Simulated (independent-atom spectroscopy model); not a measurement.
# NaGdTi₂O₆: ion backscattering

Material: NaGdTi₂O₆, density 5.412 g/cm³ (from a DFT-relaxed cell). Simulated ion backscattering from a thin film (Rutherford cross sections with L'Ecuyer screening, mean atomic weights, no energy loss or resonances); ideal resolution, and atoms about as light as the ion give no peak.

Input settings:

```yaml
task: "rbs"
elements: ["Na", "Gd", "Ti", "O"]
counts: [1, 1, 2, 6]
density: 5.412   # g/cm^3
ion: "He"
ion_energy: 1.5   # MeV
scattering_angle: 120   # deg
```

Conditions: 1.5 MeV ⁴He ions, scattering angle 120°.

| energy (keV) | assignment | relative intensity | kinematic factor | cross section (b/sr) |
| --- | --- | --- | --- | --- |
| 695 | O | 8.9 | 0.4635 | 0.243 |
| 884 | Na | 2.9 | 0.5896 | 0.478 |
| 1166 | Ti | 23.8 | 0.7776 | 1.96 |
| 1390 | Gd | 100.0 | 0.9265 | 16.5 |

Problem. How do the shares of the listed intensity compare with the atomic fractions?

Solution. Gd: 73.8 % of the intensity, 10.0 % of the atoms; Ti: 17.5 % of the intensity, 20.0 % of the atoms; O: 6.5 % of the intensity, 60.0 % of the atoms; Na: 2.1 % of the intensity, 10.0 % of the atoms. The Rutherford cross section grows roughly as Z².
